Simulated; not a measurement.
SnS2:
```yaml
crystal:
  lattice:
    - [3.63126, 0.00000, 0.00000]
    - [-1.81563, 3.14476, 0.00000]
    - [0.00000, 0.00000, 11.42184]
  atoms:
    - { symbol: Sn, position: [0.33333, 0.66667, 0.62511] }
    - { symbol: Sn, position: [0.66667, 0.33333, 0.12511] }
    - { symbol: S, position: [0.66667, 0.33333, 0.75344] }
    - { symbol: S, position: [0.33333, 0.66667, 0.25344] }
    - { symbol: S, position: [0.00000, 0.00000, 0.99645] }
    - { symbol: S, position: [0.00000, 0.00000, 0.49645] }
```

Relaxed with LDA.

Q: Give charges and volumes of the independent atoms from Bader basins, DFT-LDA with PAW potentials.

A: 

```csv
atom,Bader charge (e),Bader volume (Å³)
Sn1,+1.45,15.0
S3,-0.73,25.0
S5,-0.73,25.2
```

Space group P6_3mc. The workflow started from a Materials Project entry (that database holds measured and hypothetical structures alike); the Crystallography Open Database copy checked does not list it. It is not the phase usual at ambient conditions (space group No. 164). Symmetry was held in the LDA relaxation; its stability against distortions is not shown here. A crystal of weakly bound layers computed without a dispersion correction: the cell and the soft elastic constants depend strongly on that. Spin–orbit coupling is left out wherever it is not named.

Potentials: the later of the program's two PAW sets.
